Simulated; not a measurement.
An input:

Input:
```yaml
crystal:
  lattice:
    - [3.3450565743, 0.0, 0.0]
    - [-1.6725282871, 2.8969039704, 0.0]
    - [0.0, 0.0, 5.4661613535]
  atoms:
    - { symbol: Li, position: [0.0, 0.0, 0.5] }
    - { symbol: Co, position: [0.0, 0.0, 0.0] }
    - { symbol: S, position: [0.6666666667, 0.3333333333, 0.2032407318] }
    - { symbol: S, position: [0.3333333333, 0.6666666667, 0.7967592682] }
kpoints:
  mp_grid: { grid: [10, 10, 5] }
  band_path:
    path:
      - [[0.0, 0.0, 0.0], [0.5, 0.0, 0.0], [0.3333333333, 0.3333333333, 0.0], [0.0, 0.0, 0.0], [0.0, 0.0, 0.5], [0.5, 0.0, 0.5], [0.3333333333, 0.3333333333, 0.5], [0.0, 0.0, 0.5]]  # Γ-M-K-Γ-A-L-H-A
      - [[0.5, 0.0, 0.5], [0.5, 0.0, 0.0]]  # L-M
      - [[0.3333333333, 0.3333333333, 0.5], [0.3333333333, 0.3333333333, 0.0]]  # H-K
      - [VBM, CBM]
    npoints: 12
basis: { xc_grid: 2 }
hamiltonian:
  xc: lda
  pseudopotentials: { kind: paw }
scf:
  n_extra_bands: 8
  convergence: { dr2_threshold: 0.0000000001 }
  occupations: { method: fixed }
checkpoint: { write: static.run }
output:
  forces: true
  stress: true
  eigenvalues: true
  cutoff_correction: 700 eV
  dos:
    e_range: [-15.0, 12.0]
    de: 0.05
    nscf_kmesh: { grid: [14, 14, 8] }
    projected: { site_lists: { cell: [Co, Li, S] } }
```

### Question
How many symmetry operations and irreducible k-points will the run report?

### Answer
12 operations, 58 of 500 k-points.

### Question
With a cutoff of 420 eV, how many plane waves at Γ?

### Answer
1039.

It took around 26 core-seconds (rough) on shared server cores.

Space group P-3m1. The first step of the workflow began from a Materials Project structure, measured or hypothetical; the Crystallography Open Database copy checked does not list it. Its standing as an ambient phase is unchecked. The cell was relaxed with LDA under the symmetry of its start; phonons on a q-mesh show no instability. No spin polarisation was allowed.

Potentials: the later of the program's two PAW sets.

The program is a plane-wave DFT code.
